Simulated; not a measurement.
## CdSe: do the settings matter for the field gradients?

This input was run with an electronic-structure code:

```yaml
crystal:
  lattice:
    - [4.3, 0.0, 0.0]
    - [-2.15, 3.7239092363, 0.0]
    - [0.0, 0.0, 7.02]
  atoms:
    - { symbol: Cd, position: [0.3333333333, 0.6666666667, 0.0] }
    - { symbol: Cd, position: [0.6666666667, 0.3333333333, 0.5] }
    - { symbol: Se, position: [0.3333333333, 0.6666666667, 0.385] }
    - { symbol: Se, position: [0.6666666667, 0.3333333333, 0.885] }
kpoints:
  mp_grid: { grid: [6, 6, 3] }
scf:
  occupations: { method: fermi_dirac, width: 0.15 }
hamiltonian:
  xc: pbe
  pseudopotentials: { kind: paw }
output:
  forces: true
  stress: true
  populations: true
  efg: { contact_densities: true }
```

```sh
dft run input.yaml --threads 1 --pin off --max-ram 3072MiB --backend cpu --events-out ev --progress --plain --runs-dir out
```

It converged. Of its output the block on the nuclei alone is shown, without the SCF iterations, energies, forces and stress (one atom of each set):

```
--- PAW observables at the nuclei: V_zz in 10²¹ V/m², potentials from the cell's mean, atoms counted from 1 ---
  atom   1  Cd V_zz =    +3.015208   η = 0.0000   by run symmetry: allowed
            electrostatic potential = -7704.248823 V   contact ρ = 1035910.493078 e/Å³
  atom   3  Se V_zz =    -1.613389   η = 0.0000   by run symmetry: allowed
            electrostatic potential = -4709.900874 V   contact ρ = 262876.316111 e/Å³
```

Problem. Can these gradients be trusted, and how do they compare with a run on standard settings?

Solution. They agree with the standard run. Against the standard input the change is `scf.occupations.width`: 0.02 → 0.15; `kpoints.mp_grid.grid`: [8, 8, 4] → [6, 6, 3]. A site carries the number of its first atom; V_zz in 10²¹ V/m².

```csv
site,atom,V_zz standard,η standard,V_zz here,η here
Cd,1,3.00,0.00,3.02,0.00
Se,3,-1.63,0.00,-1.61,0.00
```

No V_zz moves by more than 0.02. In per cent, |V_zz| changes by +1 on Cd, -1 on Se (all sites that start above 0.5). SCF iterations: 7 and 6. In the changed run the k-mesh is coarser than the standard one, yet the gradients stay close to the reference.

On the reference run: The largest force is 0.3 eV/Å, so the atoms aren't at the calculated equilibrium and relaxing them would move these values. Without spin–orbit coupling (the program notes it for Cd) the gradients can shift by some per cent, and by up to a factor of two, as the program warns.

Timing: of two timed runs behind this (inputs of 4 atoms), the shorter took 8.2 s of wall time and the longer 17 s, on one thread of Arm Neoverse V2. The hosts were shared, and the program was a development build.
